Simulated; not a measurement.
# YOF: computed property card

YOF:
```
CELL_PARAMETERS angstrom
      1.89560     1.09443     6.31068
     -1.89560     1.09443     6.31068
      0.00000    -2.18885     6.31068
ATOMIC_POSITIONS crystal
  Y  0.74109 0.74109 0.74109
  Y  0.25891 0.25891 0.25891
  O  0.62163 0.62163 0.62163
  O  0.37837 0.37837 0.37837
  F  0.13014 0.13014 0.13014
  F  0.86986 0.86986 0.86986
```

Space group R-3m (No. 166); conventional cell a = b = 3.791 Å, c = 18.932 Å, α = β = 90.00°, γ = 120.00°.

Method: plane-wave PAW HSE06. Structure relaxed to zero pressure with the same functional. Other levels are named where they apply.

Cell and energy:

* **Volume per atom**: 13.09 Å³
* **Density**: 5.24 g/cm³

Electronic structure:

- Band gap = 6.65 eV (smallest direct gap 6.65 eV)
- Valence-band maximum = off the standard path, at k = (-0.036, 0.292, -0.370) in fractions of the reciprocal vectors
- Conduction-band minimum = off the standard path, at k = (-0.021, 0.318, -0.354) in fractions of the reciprocal vectors

Mechanics:

Bulk modulus (Birch–Murnaghan fit): 136 GPa
Pressure derivative B′: 5.8

Charges:

* **Bader charges**: Y +2.32, O -1.46, F -0.86 e

The workflow started from a Materials Project entry (that database holds measured and hypothetical structures alike); the Crystallography Open Database files this formula in space group No. 166, but the cells were not matched. Its standing as an ambient phase is unchecked. The cell was relaxed with HSE06 under the symmetry of its start; its stability against distortions is not shown here. The run is not spin-polarised. The hybrid was solved on a coarse mesh, the path and, where they were found, the r²SCAN edge points; its band edges are the extreme levels among these. Spin–orbit coupling is left out wherever it is not named.

Potentials: the later of the program's two PAW sets.
